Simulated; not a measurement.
CdS (P6_3mc), relaxed and computed with several functionals (plane waves, PAW).

```json
[
 {"functional": "PBE", "a (Å)": "4.193", "c (Å)": "20.517", "V (Å³/atom)": "26.03", "gap (eV)": "1.06", "B₀ by P(V) fit (GPa)": "53.3"},
 {"functional": "r²SCAN", "a (Å)": "4.159", "c (Å)": "20.340", "V (Å³/atom)": "25.39", "gap (eV)": "1.57", "B₀ by P(V) fit (GPa)": "60.4"},
 {"functional": "LDA", "a (Å)": "…", "c (Å)": "…", "V (Å³/atom)": "…", "gap (eV)": "…", "B₀ by P(V) fit (GPa)": "…"},
 {"functional": "HSE06", "a (Å)": "4.165", "c (Å)": "20.366", "V (Å³/atom)": "25.49", "gap (eV)": "2.12", "B₀ by P(V) fit (GPa)": "59.4"}
]
```

Q: Some entries are withheld; supply them.

A: 
- LDA, a (Å): 4.072
- LDA, c (Å): 19.931
- LDA, V (Å³/atom): 23.85
- LDA, gap (eV): 0.97
- LDA, B₀ by P(V) fit (GPa): 67.9

Built on a structure type that need not be the filed one of that space group: CdS, P6_3mc (Pearson symbol hP12). Not the usual ambient phase: CdS, P6_3mc (Pearson symbol hP12). All cells were relaxed under the symmetry of their starts (and spin orders); stability against distortions was not tested throughout. Scalar-relativistic: spin–orbit coupling is off unless named, which matters more the heavier the elements.

Potentials: the later of the program's two PAW sets.

The program is a plane-wave DFT code.
